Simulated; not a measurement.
### Question
Monolayer Hf2CF2 (M2XT2 MXene (fcc sites)-type, P-3m1 in the vacuum cell, 5 atoms) is relaxed with r²SCAN+D4 (plane waves, PAW). What in-plane lattice and thickness result?

### Answer
a = 3.251 Å; 5.06 Å between the outermost nuclei.

Electronic character: metallic. Work function: 3.45 eV. Gap with spin–orbit coupling: none. Bader charges: F -0.82, Hf +1.99, C -2.33 e.

The layer was typed in or built on a layer type; whether it exists free-standing was not checked. The r²SCAN+D4 relaxation kept the symmetry of its start; whether a distortion lowers the energy is not shown. The run is not spin-polarised. Spin–orbit coupling is left out wherever it is not named.

Potentials: the later of the program's two PAW sets.
